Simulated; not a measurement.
**Relaxation of AcOsSi₃ (space group I4mm, from a cell of LaSi3Os), step by step**

Method: PBE, scalar-relativistic; no spin polarisation; PAW, 600 eV, 6×6×6 k-mesh, Gaussian smearing of 0.05 eV. The datasets are the program's generated set soft_2.

The start was a prototype's sites filled with these elements, not a measured cell.

```yaml
crystal:
  lattice:
    - [-2.1881131304, 2.1881131304, 5.0372246683]
    - [2.1881131304, -2.1881131304, 5.0372246683]
    - [2.1881131304, 2.1881131304, -5.0372246683]
  atoms:
    - { symbol: Ac, position: [0.9999134051, 0.9999134051, 0.0] }
    - { symbol: Os, position: [0.6568361918, 0.6568361918, 0.0] }
    - { symbol: Si, position: [0.4203888537, 0.4203888537, 0.0] }
    - { symbol: Si, position: [0.2584302747, 0.7584302747, 0.5] }
    - { symbol: Si, position: [0.7584302747, 0.2584302747, 0.5] }
basis:
  ecutwfc: 600
  ecutrho_ratio: 5
kpoints:
  mp_grid: { grid: [6, 6, 6] }
hamiltonian:
  xc: pbe
scf:
  occupations: { method: gaussian, width: 0.05 }
output:
  forces: true
  stress: true
  eigenvalues: true
relax:
  f_tol: 0.04
  max_steps: 40
  cell: { stress_tol: 0.4, fix: [volume] }
```

Launched as:
```sh
dft run input.yaml --threads 4 --pin off --max-ram 6144MiB --backend cpu --events-out ev --progress --plain --runs-dir out
```

Positions (Å) and forces (eV/Å) at the first step:

```xyz
5
Lattice="-2.188 2.188 5.037 2.188 -2.188 5.037 2.188 2.188 -5.037" Properties=species:S:1:pos:R:3:forces:R:3 pbc="T T T"
Ac    0.000    0.000   10.074    0.000    0.000    0.052
Os    0.000    0.000    6.617    0.000    0.000   -0.145
Si    0.000    0.000    4.235    0.000    0.000   -0.264
Si    2.188    0.000    2.604    0.000    0.000    0.179
Si    0.000    2.188    2.604    0.000    0.000    0.179
```

Question: Where does the relaxation end?

Answer: After 5 further evaluations the energy is 1.6 meV/atom lower and the largest force component 0.001 eV/Å; space group I4mm.
```xyz
5
Lattice="-2.188 2.188 5.038 2.188 -2.188 5.038 2.188 2.188 -5.038" Properties=species:S:1:pos:R:3 pbc="T T T"
Ac    0.000    0.000   10.090
Os    0.000    0.000    6.606
Si    0.000    0.000    4.203
Si    2.188    0.000    2.618
Si    0.000    2.188    2.618
```

The course:

| step | E − E(end) (meV/atom) | largest force component (eV/Å) | P (GPa) | a (Å) | b (Å) | c (Å) | accepted |
| --- | --- | --- | --- | --- | --- | --- | --- |
| 1 | 1.64 | 0.264 | 0.78 | 5.912 | 5.912 | 5.912 | yes |
| 2 | 0.13 | 0.095 | 0.20 | 5.918 | 5.918 | 5.918 | yes |
| 3 | 0.07 | 0.065 | 0.13 | 5.909 | 5.909 | 5.909 | yes |
| 4 | 0.05 | 0.062 | 0.15 | 5.910 | 5.910 | 5.910 | yes |
| 5 | 0.00 | 0.001 | 0.14 | 5.912 | 5.912 | 5.912 | yes |
| 6 | 0.00 | 0.001 | 0.14 | 5.912 | 5.912 | 5.912 | yes |

Late in the path the plane-wave basis is renewed for the changed cell, which shifts energy and pressure at the same geometry (Pulay error), so rows before the renewal hold an offset.

Step 4 in full:

```xyz
5
Lattice="-2.189 2.189 5.035 2.189 -2.189 5.035 2.189 2.189 -5.035" Properties=species:S:1:pos:R:3:forces:R:3 pbc="T T T"
Ac    0.000    0.000   10.089    0.000    0.000   -0.037
Os    0.000    0.000    6.605    0.000    0.000   -0.062
Si    0.000    0.000    4.197    0.000    0.000    0.032
Si    2.189    0.000    2.615    0.000    0.000    0.034
Si    0.000    2.189    2.615    0.000    0.000    0.034
```

Spin–orbit coupling, which matters for such heavy elements, is left out. The cell is a metal with an odd number of electrons, and spin polarisation wasn't tried. The k-mesh is coarse, so small energy differences aren't converged.

Wall-clock times with 5 atoms in the input: PBE fixed-volume relaxation, 80 s; PBE single point, 4 min. They ran on 4 threads (processor not recorded). Each time covers all that its run computed. The program was a development build.
